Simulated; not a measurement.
TiNi:
```xyz
4
Lattice="1.4404 -4.6458 0.0000 1.4404 4.6458 0.0000 0.0000 0.0000 3.9696" Properties=species:S:1:pos:R:3 pbc="T T T"
Ti     1.4404    -3.3164     2.9772
Ti     1.4404     3.3164     0.9924
Ni     1.4404    -0.7891     2.9772
Ni     1.4404     0.7891     0.9924
```

Relaxed with PBEsol.

Task: Which orbitals make up the states near the Fermi level at the PBEsol level (PAW)?

Result: Within 0.5 eV of the Fermi level: Ti 3d 65 %, Ni 3d 21 %, outside the projected shells 8 %. Projections are on Löwdin-orthogonalised atomic valence shells; empty p or d shells of many metals are not among them.

Task: Tabulate the density of states.

Result: States/eV per cell of 4 atoms, in 0.25 eV bins, energy from the Fermi level.

```
E (eV)  total  Ni 3d  Ti 3d  Ni 4s
------  -----  -----  -----  -----
-7.85    0.02   0.00   0.00   0.01
-7.60    0.13   0.00   0.00   0.05
-7.35    0.21   0.00   0.00   0.08
-7.10    0.27   0.00   0.00   0.11
-6.85    0.33   0.00   0.00   0.14
-6.60    0.40   0.00   0.01   0.17
-6.35    0.49   0.01   0.01   0.21
-6.10    0.52   0.01   0.02   0.23
-5.85    0.56   0.02   0.03   0.25
-5.60    0.60   0.03   0.04   0.27
-5.35    0.73   0.05   0.07   0.31
-5.10    0.89   0.09   0.10   0.37
-4.85    1.15   0.17   0.17   0.45
-4.60    1.75   0.41   0.34   0.64
-4.35    2.52   0.81   0.64   0.77
-4.10    2.64   1.20   0.72   0.45
-3.85    4.25   2.47   1.06   0.23
-3.60    9.38   6.40   1.90   0.25
-3.35    8.35   6.18   1.39   0.16
-3.10    5.32   4.05   0.85   0.08
-2.85    9.30   7.71   1.04   0.11
-2.60    9.34   7.61   1.17   0.16
-2.35    7.75   6.36   1.05   0.09
-2.10    9.93   8.22   1.26   0.16
-1.85   12.66  10.64   1.35   0.31
-1.60    4.28   3.04   0.74   0.25
-1.35    2.24   1.06   0.73   0.21
-1.10    2.69   1.06   1.11   0.16
-0.85    3.81   1.14   1.95   0.15
-0.60    3.69   0.91   2.02   0.20
-0.35    3.36   0.67   2.07   0.13
-0.10    2.65   0.48   1.66   0.11
0.15     3.82   0.89   2.47   0.13
0.40     5.85   1.31   4.01   0.09
0.65     5.27   1.07   3.76   0.10
0.90     5.85   1.05   4.20   0.11
1.15     4.79   0.65   3.61   0.11
1.40     4.22   0.52   3.34   0.10
1.65     3.68   0.37   3.13   0.03
1.90     5.18   0.49   4.50   0.03
2.15     4.81   0.48   4.15   0.04
```

Space group Cmcm. The start of the workflow was typed in or built on a structure type; neither database checked (COD, Materials Project) lists it. COD files the formula under space group No. 11, 147, so this cell is another polymorph or a model. Whether it is the stable phase at ambient conditions was not checked. The PBEsol relaxation kept the symmetry of its start; whether a distortion lowers the energy is not shown. The workflow began spin-polarised and lost its moments.

Potentials: the earlier of the program's two PAW sets. The files were generated under PBE; for other functionals the program regenerates the frozen cores, and for LDA and PBEsol the local potential too.
